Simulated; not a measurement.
BaClF (space group P4/nmm)

```yaml
crystal:
  lattice:
    - [4.28357, 0.00000, 0.00000]
    - [0.00000, 4.28357, 0.00000]
    - [0.00000, 0.00000, 7.03814]
  atoms:
    - { symbol: Ba, position: [0.00000, 0.50000, 0.79422] }
    - { symbol: Ba, position: [0.50000, 0.00000, 0.20578] }
    - { symbol: Cl, position: [0.50000, 0.00000, 0.64904] }
    - { symbol: Cl, position: [0.00000, 0.50000, 0.35096] }
    - { symbol: F, position: [0.00000, 0.00000, 0.00000] }
    - { symbol: F, position: [0.50000, 0.50000, 0.00000] }
```

A phonon eigenvector at Γ is frozen into this cell: atom i moves by Q times the vector below, so Q is the largest atomic displacement, in Å. The cell is held. It is one choice among 2 degenerate patterns.

| atom | x | y | z |
|---|---|---|---|
| Ba1 | 0.000 | -0.240 | 0.000 |
| Ba2 | 0.000 | -0.240 | 0.000 |
| Cl3 | 0.000 | 1.000 | 0.000 |
| Cl4 | 0.000 | 1.000 | 0.000 |
| F5 | 0.000 | -0.134 | 0.000 |
| F6 | 0.000 | -0.134 | 0.000 |

The numbers are results of LDA (plane waves to 420 eV, PAW, scalar-relativistic), not measurements. k mesh 8×8×5 (Γ-centred), Fermi-Dirac smearing 0.05 eV. Energies are smeared free energies. BaClF was relaxed with its symmetry unable to fall. ΔE is measured from the undisplaced structure.

The scan covers Q from -0.180 to 0.180 Å in 13 points.

**Question.** Which space group does the distorted structure have?

**Answer.** Pmn2_1 (No. 31), lowered from P4/nmm.

**Question.** Is the energy the same for equal positive and negative displacements?

**Answer.** Even: the same for both signs.

**Question.** What is the energy change at Q = 0.180 Å?

**Answer.** 95.2 meV/cell.

**Question.** What harmonic wavenumber does the curvature at Q = 0 give?

**Answer.** 134 cm⁻¹.

(For displaced atoms, the force is minus the slope of the energy, and its curvature is a force constant, which sets phonon frequencies.)
